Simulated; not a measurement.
LaH3O3:
```
LaH3O3
1.0
    6.38995     0.00000     0.00000
   -3.19498     5.53386     0.00000
    0.00000     0.00000     3.74766
La H O
2 6 6
Direct
  0.33333   0.66667   0.75000
  0.66667   0.33333   0.25000
  0.27659   0.13096   0.75000
  0.72341   0.86904   0.25000
  0.85438   0.72341   0.75000
  0.14562   0.27659   0.25000
  0.86904   0.14562   0.75000
  0.13096   0.85438   0.25000
  0.38614   0.30575   0.75000
  0.61386   0.69425   0.25000
  0.91961   0.61386   0.75000
  0.08039   0.38614   0.25000
  0.69425   0.08039   0.75000
  0.30575   0.91961   0.25000
```

x, y and z are the axes in which the lattice vectors are written.

Give the high-frequency dielectric tensor and the Born effective charge tensors of the independent atoms from DFPT, plane-wave PAW LDA.


ε∞:
```
3.48  0.00  0.00
0.00  3.48  0.00
0.00  0.00  3.76
```
Z* of atom 1 (La), rows: field, columns: displacement, in e:
```
 3.79   0.04   0.00
-0.04   3.79   0.00
 0.00   0.00   4.18
```
Z* of atom 3 (H), rows: field, columns: displacement, in e:
```
 0.35  -0.10   0.00
-0.05   0.42   0.00
 0.00   0.00   0.53
```
Z* of atom 9 (O), rows: field, columns: displacement, in e:
```
-1.87   0.38   0.00
 0.35  -1.43   0.00
 0.00   0.00  -1.93
```


Space group P6_3/m. The workflow started from a Materials Project entry (that database holds measured and hypothetical structures alike); the Crystallography Open Database copy checked does not list it. Its standing as an ambient phase is unchecked. The LDA relaxation kept the symmetry of its start. At this level the phase is dynamically unstable (imaginary phonons). Scalar-relativistic: spin–orbit coupling is off unless named, which matters more the heavier the elements.

Potentials: the later of the program's two PAW sets.
